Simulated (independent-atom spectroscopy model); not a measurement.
# X-ray reflectivity of La / GaAs

Calculated: specular X-ray reflectivity by Parratt recursion with Névot-Croce roughness and Henke factors; no beam divergence or background; θ is the grazing angle of incidence, not 2θ. Photon energy 17479.3 eV; layers from the top.

```csv
layer,density (g/cm³),thickness (nm),roughness of its top (nm)
La,5.74,2.52,0.43
GaAs,5.32,substrate,0.84
```

```
θ (°)  log₁₀ R
  0.1    -0.04
 0.15    -0.47
  0.2    -1.48
 0.25    -2.01
  0.3    -2.41
 0.35    -2.74
  0.4    -3.03
 0.45    -3.28
  0.5    -3.51
 0.55    -3.72
  0.6    -3.92
 0.65    -4.11
  0.7    -4.29
 0.75    -4.47
  0.8    -4.64
 0.85    -4.81
  0.9    -4.98
 0.95    -5.14
    1    -5.31
 1.05    -5.47
  1.1    -5.64
 1.15    -5.80
  1.2    -5.97
 1.25    -6.13
  1.3    -6.30
 1.35    -6.47
  1.4    -6.64
 1.45    -6.81
  1.5    -6.98
 1.55    -7.15
  1.6    -7.33
 1.65    -7.51
  1.7    -7.69
 1.75    -7.87
  1.8    -8.06
 1.85    -8.24
  1.9    -8.43
 1.95    -8.63
    2    -8.82
```

The reflectivity stays below one half from 0.15° on. Away from its ends the grid shows no minima deeper than 0.02 in log₁₀ R, and log₁₀ R is -8.8 at 2°.
